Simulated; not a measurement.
ZnSnO$_{3}$ (LiNbO3 type, space group R3c)

```yaml
crystal:
  lattice:
    - [2.63915, 1.52372, 4.66998]
    - [-2.63915, 1.52372, 4.66998]
    - [0.00000, -3.04743, 4.66998]
  atoms:
    - { symbol: Zn, position: [0.29492, 0.29492, 0.29492] }
    - { symbol: Zn, position: [0.79492, 0.79492, 0.79492] }
    - { symbol: Sn, position: [0.01257, 0.01257, 0.01257] }
    - { symbol: Sn, position: [0.51257, 0.51257, 0.51257] }
    - { symbol: O, position: [0.72151, 0.11607, 0.40522] }
    - { symbol: O, position: [0.40522, 0.72151, 0.11607] }
    - { symbol: O, position: [0.11607, 0.40522, 0.72151] }
    - { symbol: O, position: [0.90522, 0.61607, 0.22151] }
    - { symbol: O, position: [0.22151, 0.90522, 0.61607] }
    - { symbol: O, position: [0.61607, 0.22151, 0.90522] }
```

E(V) scan at fixed shape, V₀ the volume above. The atoms relax within the cell's symmetry.

Calculation: PBEsol (plane waves to 420 eV, PAW, scalar-relativistic). k mesh 8×8×8 (Γ-centred), Fermi-Dirac smearing 0.05 eV. The energy includes the smearing's −TS. Compression counts positive. ZnSnO3 was placed on the LiNbO3 prototype, a polar phase known from high-pressure synthesis. ZnSnO3 was relaxed with its symmetry unable to fall. The zero of ΔE is the relaxed starting cell.

```csv
V/V₀,P (GPa),ΔE (meV/atom)
0.900,24.7,79.0
0.920,18.6,48.5
0.940,13.2,26.3
0.960,8.3,11.2
0.980,3.9,___
1.000,0.0,0.0
1.020,-3.5,___
1.040,-6.6,9.7
1.060,-9.4,___
1.080,-11.9,36.0
1.100,-14.1,54.4
```

Q: Fill in the missing entries.

A: 
- 0.980, ΔE (meV/atom): 2.7
- 1.020, ΔE (meV/atom): 2.5
- 1.060, ΔE (meV/atom): 21.0

(Under strain, the slope of the energy per volume gives the stress and its curvature an elastic modulus.)
